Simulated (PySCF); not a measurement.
Data sheet of C6H6O (SMILES C1=CC=COC=C1)

```json
[
 {"quantity": "dipole moment", "value": "1.21 D", "level": "PBE/def2-TZVP, PySCF", "conditions": "[1]"},
 {"quantity": "dipole moment", "value": "1.29 D", "level": "PBE0/def2-TZVP, PySCF", "conditions": "[1]"},
 {"quantity": "highest occupied level", "value": "-5.14 eV", "level": "PBE/def2-TZVP, PySCF", "conditions": "[1]"},
 {"quantity": "highest occupied level", "value": "-6.16 eV", "level": "PBE0/def2-TZVP, PySCF", "conditions": "[1]"},
 {"quantity": "mean static polarisability", "value": "74.4 bohr³", "level": "PBE/def2-TZVP, PySCF", "conditions": "[1]"},
 {"quantity": "mean static polarisability", "value": "72.5 bohr³", "level": "PBE0/def2-TZVP, PySCF", "conditions": "[1]"},
 {"quantity": "orbital gap", "value": "2.87 eV", "level": "PBE/def2-TZVP, PySCF", "conditions": "[1]"},
 {"quantity": "orbital gap", "value": "4.81 eV", "level": "PBE0/def2-TZVP, PySCF", "conditions": "[1]"}
]
```

[1] gas phase, geometry PBE-D3(BJ)/def2-SVP.

Read each number with its level of theory.
